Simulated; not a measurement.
AgI:
```
AgI
1.0
    0.00000     3.28781     3.28781
    3.28781     0.00000     3.28781
    3.28781     3.28781     0.00000
Ag I
1 1
Cartesian
  0.00000   0.00000   0.00000
  1.64391   1.64391   1.64391
```

Relaxed with r²SCAN. Special points in fractions of this cell's reciprocal vectors: Γ (0.000, 0.000, 0.000); X (0.500, 0.000, 0.500); U (0.625, 0.250, 0.625); K (0.375, 0.375, 0.750); L (0.500, 0.500, 0.500); W (0.500, 0.250, 0.750).

List the band energies nearest the valence-band maximum at these points for r²SCAN in a plane-wave PAW code.

In eV from the valence-band maximum; about four levels below and three above (degenerate sets whole), none deeper than 8.9 eV; points with the same levels are listed once.

```
k                          below                above
-  -----------------------------  -------------------
Γ     -2.96 -2.96 0.00 0.00 0.00  1.82 6.35 6.35 6.35
X        -2.84 -2.47 -1.70 -1.70       4.01 4.26 8.87
U        -2.91 -2.70 -1.90 -1.35       4.36 5.37 8.05
L  -2.93 -2.93 -2.83 -0.68 -0.68       3.25 6.76 6.76
W        -2.73 -2.67 -2.02 -1.56       5.17 5.53 6.97
```

Space group F-43m (zinc blende). The r²SCAN relaxation kept the symmetry of its start. The run is not spin-polarised. Scalar-relativistic: spin–orbit coupling is off unless named, which matters more the heavier the elements.

Potentials: the earlier of the program's two PAW sets.
